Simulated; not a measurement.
**AuCu3-type RaSn₃**

The computed numbers are results of PBE, scalar-relativistic (no spin polarisation) in a plane-wave PAW code at 600 eV, 8×8×8 k-mesh, Gaussian smearing of 0.05 eV; PAW files: the program's generated set soft_2.

```
CELL_PARAMETERS angstrom
5.08449 0.00000 0.00000
0.00000 5.08449 0.00000
0.00000 0.00000 5.08449
ATOMIC_POSITIONS crystal
Ra 0.00000 0.00000 0.00000
Sn 0.00000 0.50000 0.50000
Sn 0.50000 0.50000 0.00000
Sn 0.50000 0.00000 0.50000
```

This is a trial structure made by placing the elements on a prototype's sites, so it needn't be the stable form.

The cell is relaxed to zero pressure at this level.

Path: Γ–X–M–Γ–R–X | R–M, with Γ = (0.000, 0.000, 0.000), X = (0.000, 0.500, 0.000), M = (0.500, 0.500, 0.000), R = (0.500, 0.500, 0.500) in reciprocal vectors of the calculation's cell.

Task: Is it a metal or an insulator, and if it has a gap, where are the band edges on this path?

Result: A metal: bands cross the Fermi level.

Bands as a text map, energy in eV from the Fermi level (dashes), each leg drawn with the same width:
```
  2.86 |****  ***** *     * ***  *  * * * ****  *    
  2.57 |*   *      *         *        **  *          
  2.29 |         *      *       * *    * *      *    
  2.00 |     *    *      **    *        *        *   
  1.71 |          *            *                 *   
  1.43 |*     *  *           **        * *           
  1.14 | *       ***    ** **    *       **       *  
  0.86 |  **   **  ****** * *             **       **
  0.57 |  * ****    *  * * *  * *        ***         
  0.29 |       ***   **   *             *  *       **
  0.00 |---*--*---**------**----*--------------------
 -0.29 |    *   ****     *     *        *            
 -0.57 |     *      *****                 *         *
 -0.86 |    ***    *** *  **   ***     * *        ** 
 -1.14 |       ** * *   *        *        **    **   
 -1.43 |  **     ***     *  * *   ********* ****  *  
 -1.71 |**********        ****    ** *     *  *      
 -2.00 |          *      ***  *       * ***    * *   
 -2.29 |           *                   **            
 -2.57 |                *      *       *        *    
 -2.86 |            *           *                *   
 -3.14 |             ***         **   *        *  ***
 -3.43 |                           * *        *      
 -3.71 |                            *       **       
 -4.00 |                                             
 -4.29 |                                             
 -4.57 |                                             
 -4.86 |      **                           *         
        Γ      X      M      Γ      R      XR       M
```

Scalar-relativistic only: spin–orbit splittings of the heavy atoms' levels are missing.

Timing: the PBE single point behind this (4 atoms in its input) needed 2 min of wall time on 2 threads (processor not recorded). The program was a development build.
